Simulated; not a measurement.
YNi2P2:
```cif
data_Ni4P4Y2
_chemical_formula_sum 'P4 Ni4 Y2'
_space_group_name_H-M_alt 'I4/mmm'
_space_group_IT_number 139
_space_group_name_Hall '-I 4 2'
_cell_length_a 3.87906
_cell_length_b 3.87906
_cell_length_c 9.41230
_cell_angle_alpha 90.000
_cell_angle_beta 90.000
_cell_angle_gamma 90.000
loop_
_atom_site_label
_atom_site_type_symbol
_atom_site_symmetry_multiplicity
_atom_site_Wyckoff_symbol
_atom_site_fract_x
_atom_site_fract_y
_atom_site_fract_z
_atom_site_occupancy
P1 P 4 e 0.00000 0.00000 0.37644 1
Ni1 Ni 4 d 0.00000 0.50000 0.25000 1
Y1 Y 2 a 0.00000 0.00000 0.00000 1
```
(The calculation used a cell of 5 atoms; values per cell refer to that cell.)

Relaxed with PBE in a plane-wave PAW code. Indices refer to the conventional cell of I4/mmm, a = 3.8791 Å, b = 3.8791 Å, c = 9.4123 Å, α = 90.00°, β = 90.00°, γ = 90.00°.

**Question.** Simulate the powder diffraction pattern (Cu Kα, λ = 1.54184 Å; lines above 1 %) up to 2θ = 90°.

**Answer.** Simulated powder pattern, Cu Kα, λ = 1.54184 Å (kinematic, ideal powder, no thermal factors, no anomalous dispersion; the 30 strongest lines at most, above 1 %, up to 2θ = 90°):

| 2θ (°) | d (Å) | I/Imax (%) | hkl |
|---|---|---|---|
| 18.86 | 4.706 | 5.0 | (002) |
| 24.83 | 3.586 | 12 | (101) |
| 36.85 | 2.439 | 39 | (103) |
| 37.97 | 2.370 | 100 | (112) |
| 38.25 | 2.353 | 13 | (004) |
| 46.84 | 1.940 | 43 | (200) |
| 50.92 | 1.793 | 1.2 | (202) |
| 51.15 | 1.786 | 8.0 | (114) |
| 53.73 | 1.706 | 3.4 | (211) |
| 54.16 | 1.694 | 13 | (105) |
| 61.04 | 1.518 | 17 | (213) |
| 62.01 | 1.497 | 12 | (204) |
| 68.40 | 1.371 | 13 | (220) |
| 68.96 | 1.362 | 15 | (116) |
| 74.36 | 1.276 | 9.9 | (215) |
| 80.31 | 1.195 | 3.9 | (303) |
| 81.00 | 1.187 | 20 | (312) |
| 81.18 | 1.185 | 5.1 | (224) |
| 81.88 | 1.177 | 3.9 | (008) |

The workflow started from an entry of the Crystallography Open Database (COD). Whether it is the stable phase at ambient conditions was not checked. The cell was relaxed with PBE under the symmetry of its start; its stability against distortions is not shown here. The workflow began spin-polarised and lost its moments.

Potentials: the later of the program's two PAW sets.
